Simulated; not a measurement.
**MnF₂: no result**

We look at MnF₂: an experimental structure (space group P4_2/mnm), with 6 atoms per cell. Source: COD entry 9007535, which need not be the ambient phase.

These are results of DFT, PBE, PAW, plane waves, scalar-relativistic in a development build ahead of 0.2.0, not measurements.

```yaml
crystal:
  lattice:
    - [4.8738, 0.0, 0.0]
    - [0.0, 4.8738, 0.0]
    - [0.0, 0.0, 3.3107]
  atoms:
    - { symbol: Mn, position: [0.0, 0.0, 0.0], spin: 4.5 }
    - { symbol: Mn, position: [0.5, 0.5, 0.5], spin: 4.5 }
    - { symbol: F, position: [0.3053, 0.3053, 0.0] }
    - { symbol: F, position: [0.1947, 0.8053, 0.5] }
    - { symbol: F, position: [0.6947, 0.6947, 0.0] }
    - { symbol: F, position: [0.8053, 0.1947, 0.5] }
magnetization:
  spin_polarized: true
hamiltonian:
  xc: pbe
  pseudopotentials: { kind: paw }
basis:
  ecutwfc: 420
kpoints:
  mp_grid: { grid: [5, 5, 6] }
scf:
  occupations: { method: fermi_dirac, width: 0.1 }
  lower_state_search: "off"
  algorithm: density_mixing
  max_iter: 60
  mixing: { algorithm: anderson, ndim: 1, beta: 0.05, preconditioner: none }
output:
  forces: true
  stress: true
```

The starting density is a sum of atomic densities.

A semilocal functional without U tends to delocalise d and f electrons, and can give a metal where the real compound is an insulator. Gaps of semilocal functionals run low against measured ones. Only one magnetic start was run, with no search, so the state need not be the lowest.

Launched as:
```sh
dft run input.yaml --threads 2 --pin off --max-ram 5120MiB --backend cpu --events-out ev --progress --plain --runs-dir out
```

It took 14 s on 2 threads of Arm Neoverse V2, on a shared host, peak memory 0.37 GiB.

```
SCF iter   1: F=—  HF=-11070.469598 eV  |F-HF|=—  |Δ(HF+E_count)|=         —  Δρ=6.04e-1 (↑2.60e-1 ↓6.04e-1)  dr2=5.38e2  dr2_m=3.17e1  M=1.781 μB ∫|m|=1.781 μB  β_m=0.05  ethr=3.10e-3  ⟨swp⟩=5.6  Hψ=7159  notcnv=0  defer=8
SCF iter   2: F=—  HF=-11038.311217 eV  |F-HF|=—  |Δ(HF+E_count)|=    3.22e1  Δρ=1.01e-1 (↑1.01e-1 ↓8.67e-2)  dr2=2.25e1  dr2_m=8.86e-1  M=9.725 μB ∫|m|=9.725 μB  β_m=0.05  ethr=3.10e-3  ⟨swp⟩=3.1  Hψ=4454  notcnv=0  defer=124
SCF iter   3: F=—  HF=-11036.574820 eV  |F-HF|=—  |Δ(HF+E_count)|=    1.74e0  Δρ=9.04e-2 (↑9.04e-2 ↓5.31e-2)  dr2=1.16e1  dr2_m=1.09e0  M=9.970 μB ∫|m|=9.970 μB  β_m=0.05  ethr=3.10e-3  ⟨swp⟩=2.0  Hψ=2663  notcnv=0  defer=121
SCF iter   4: F=—  HF=-11035.672140 eV  |F-HF|=—  |Δ(HF+E_count)|=   9.03e-1  Δρ=8.04e-2 (↑8.04e-2 ↓3.85e-2)  dr2=7.44e0  dr2_m=1.03e0  M=9.993 μB ∫|m|=9.993 μB  β_m=0.20  ethr=3.10e-3  ⟨swp⟩=2.0  Hψ=2421  notcnv=0  defer=123
Mixer restart at iter 4: flushing history
spin-set hold released at iteration 4 (the charge has settled, or the pull on large starting moments outlasts its swing): the magnetisation degrees of freedom join the quasi-Newton model from the next iteration; the mixer history was flushed
SCF iter   5: F=—  HF=-11035.117874 eV  |F-HF|=—  |Δ(HF+E_count)|=   5.54e-1  Δρ=6.70e-2 (↑6.70e-2 ↓2.95e-2)  dr2=5.16e0  dr2_m=6.71e-1  M=9.997 μB ∫|m|=9.997 μB  β_m=0.20  ethr=3.10e-3  ⟨swp⟩=2.0  Hψ=2156  notcnv=0  defer=123
[... 48 iterations left out ...]
SCF iter  54: F=—  HF=-11033.947481 eV  |F-HF|=—  |Δ(HF+E_count)|=   6.09e-4  Δρ=1.41e-3 (↑1.38e-3 ↓1.41e-3)  dr2=2.16e-3  dr2_m=2.53e-6  M=10.000 μB ∫|m|=10.001 μB  β_m=0.20  ethr=4.15e-6  ⟨swp⟩=1.0  Hψ=1861  notcnv=0  defer=105
SCF iter  55: F=—  HF=-11033.948041 eV  |F-HF|=—  |Δ(HF+E_count)|=   5.60e-4  Δρ=1.34e-3 (↑1.32e-3 ↓1.34e-3)  dr2=1.93e-3  dr2_m=2.35e-6  M=10.000 μB ∫|m|=10.001 μB  β_m=0.20  ethr=3.72e-6  ⟨swp⟩=1.0  Hψ=1861  notcnv=0  defer=105
SCF iter  56: F=—  HF=-11033.948546 eV  |F-HF|=—  |Δ(HF+E_count)|=   5.05e-4  Δρ=1.28e-3 (↑1.25e-3 ↓1.28e-3)  dr2=1.74e-3  dr2_m=2.18e-6  M=10.000 μB ∫|m|=10.001 μB  β_m=0.20  ethr=3.33e-6  ⟨swp⟩=1.0  Hψ=1861  notcnv=0  defer=105
SCF iter  57: F=—  HF=-11033.949012 eV  |F-HF|=—  |Δ(HF+E_count)|=   4.66e-4  Δρ=1.22e-3 (↑1.19e-3 ↓1.22e-3)  dr2=1.56e-3  dr2_m=2.02e-6  M=10.000 μB ∫|m|=10.001 μB  β_m=0.20  ethr=2.99e-6  ⟨swp⟩=1.0  Hψ=1861  notcnv=0  defer=105
SCF iter  58: F=—  HF=-11033.949445 eV  |F-HF|=—  |Δ(HF+E_count)|=   4.33e-4  Δρ=1.16e-3 (↑1.13e-3 ↓1.16e-3)  dr2=1.40e-3  dr2_m=1.86e-6  M=10.000 μB ∫|m|=10.001 μB  β_m=0.20  ethr=2.69e-6  ⟨swp⟩=1.0  Hψ=4021  notcnv=0
SCF iter  59: F=—  HF=-11033.949838 eV  |F-HF|=—  |Δ(HF+E_count)|=   3.93e-4  Δρ=1.10e-3 (↑1.08e-3 ↓1.10e-3)  dr2=1.26e-3  dr2_m=1.72e-6  M=10.000 μB ∫|m|=10.001 μB  β_m=0.20  ethr=2.41e-6  ⟨swp⟩=1.0  Hψ=4030  notcnv=0
SCF iter  60: F=—  HF=-11033.950172 eV  |F-HF|=—  |Δ(HF+E_count)|=   3.34e-4  Δρ=1.05e-3 (↑1.03e-3 ↓1.05e-3)  dr2=1.13e-3  dr2_m=1.60e-6  M=10.000 μB ∫|m|=10.001 μB  β_m=0.20  ethr=2.17e-6  ⟨swp⟩=1.0  Hψ=4021  notcnv=0
did not converge after 60 iterations: onsite_residual = 3.09e-3 (threshold 1.00e-7), under the density mixer `anderson` [...]
```

Question: Diagnose the failure and say what to change.

Answer: The residual is still falling at the end, but too slowly: by 5.7 decades in 60 iterations (from 5.4e+02 to 1.1e-03 eV); the run has run out of iterations. The setting at fault is “linear mixing, β 0.05, no preconditioner”: with the default settings (MSR1 mixing, preconditioner Kerker) the same cell converges in 13 iterations, ferromagnetic, site moments Mn1 4.19, Mn2 4.19 μB, total 10.00 μB per cell, a gap of 1.10 eV on the k-mesh. With simple mixing and a small β each step removes only a small part of the error. Changes that cure it: mixing history raised to 8 (22 iterations); a switch to direct minimisation allowed after 20 iterations, with a limit of 60 (31 iterations); iteration limit raised to 200 (179 iterations). No help: Kerker preconditioner added (still too slow, last residual 1e-01 eV).
